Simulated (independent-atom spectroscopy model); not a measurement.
NaV₃S₂O₁₄: electron backscattering and penetration

Material: NaV₃S₂O₁₄, density 3.026 g/cm³ (from a DFT-relaxed cell). Monte Carlo simulation with 6000 electron tracks, free-atom Dirac elastic cross sections and the Joy-Luo stopping power; no straggling, secondaries or channelling.

Input settings:

```yaml
task: "sem"
elements: ["Na", "V", "S", "O"]
counts: [1, 3, 2, 14]
density: 3.026   # g/cm^3
beam_energy: [20, 25, 50]   # keV
tilt: 45   # deg
```

Beam tilt 45° from the normal.

| beam (keV) | backscatter coefficient | mean exit energy / beam energy | depth holding 99 % of tracks (nm) | median deposition depth (nm) | radius holding 90 % of exits (nm) |
| --- | --- | --- | --- | --- | --- |
| 20 | 0.27 | 0.66 | 2700 | 860 | 1900 |
| 25 | 0.26 | 0.66 | 3900 | 1300 | 2800 |
| 50 | 0.26 | 0.65 | 13000 | 4200 | 9600 |

Run: 2.4 s of CPU time on 1 thread of Intel(R) Xeon(R) Processor @ 2.60GHz (shared host), peak memory 0.87 GiB.
